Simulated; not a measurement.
BeO (wurtzite, P6_3mc) under volume change, PBE (plane waves, PAW), shape and atoms relaxed at each volume.

```tsv
V (Å³/atom)	E − E(relaxed) (meV/atom)	P (GPa)	gap on the k-mesh (eV)
6.380	43.0	23.52	8.47
6.591	18.2	14.53	8.11
6.801	4.3	6.75	7.77
7.011	0.0	0.01	7.46
7.222	3.9	-5.85	7.16
7.432	15.0	-10.93	6.88
7.642	32.3	-15.35	6.60
```

Problem. What does a third-order Birch–Murnaghan fit give for V₀, B₀ and B′?

Solution. V₀ = 7.01 Å³/atom, B₀ = 209 GPa, B′ = 3.7.

Problem. How does the gap respond to pressure near equilibrium?

Solution. dE_g/d ln V ≈ -10.3 eV, so dE_g/dP = −(dE_g/d ln V)/B₀ ≈ 49 meV/GPa (for the gap sampled on this mesh).

The cell was relaxed with PBE under the symmetry of its start.

Potentials: the earlier of the program's two PAW sets.
